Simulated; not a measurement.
CuI₂ (CdI2 type, P-3m1), DFT-PBE+D3(BJ) with PAW potentials, all energies at zero smearing, with the estimated change up to a 700 eV cutoff added, with one set of potentials and settings (totals compare only within such a set). Cell of 3 atoms (1 Cu, 2 I): -21652.394 eV.

| element | reference phase | E (eV/atom) |
|---|---|---|
| Cu | Fm-3m, 1 atoms in the cell | -6625.7809 |
| I | Cmce, 4 atoms in the cell | -7513.3076 |

Formation energy per atom, worked out: (-21652.394 − 1×(-6625.7809) − 2×(-7513.3076))/3 = 0.001 eV/atom (0 kJ per mol of atoms), at 0 K, without zero-point energy or fitted corrections.

The start of the workflow was typed in or built on a structure type; neither database checked (COD, Materials Project) lists it. Its standing as an ambient phase is unchecked. The cell was relaxed with PBE+D3(BJ) under the symmetry of its start; whether a distortion lowers the energy is not shown. Spin order of the final state: ferromagnetic, the only order run, not a proven ground state. The cell computed holds one magnetic atom, so no antiferromagnetic order was within reach. No Hubbard U is applied. The references are the lowest solids computed at this level, not always the standard phases. Scalar-relativistic: spin–orbit coupling is off unless named, which matters more the heavier the elements.

Potentials: the earlier of the program's two PAW sets.
